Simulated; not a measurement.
Values for one crystal, relaxed and computed with HSE06 in a plane-wave PAW code; other levels are named.

- Volume per atom: 17.04 Å³
- Band gap: 3.47 eV (indirect)
- Valence-band maximum: at Γ
- Conduction-band minimum: at X (3 equivalent valleys)
- Bulk modulus (Birch–Murnaghan fit): 80.8 GPa
- Smallest direct gap on the standard path: 5.44 eV
- Pressure derivative B′: 3.8

Q: Pick the material that matches.
(A) MgTe, zinc blende
(B) MgSe, wurtzite
(C) CuCl, zinc blende
(D) BeSe, zinc blende

A: D, BeSe, zinc blende

Space group F-43m (zinc blende). The HSE06 relaxation kept the symmetry of its start. The hybrid was solved on a coarse mesh, the path and, where they were found, the r²SCAN edge points; its band edges are the extreme levels among these. Scalar-relativistic: spin–orbit coupling is off unless named, which matters more the heavier the elements.

Potentials: the later of the program's two PAW sets.
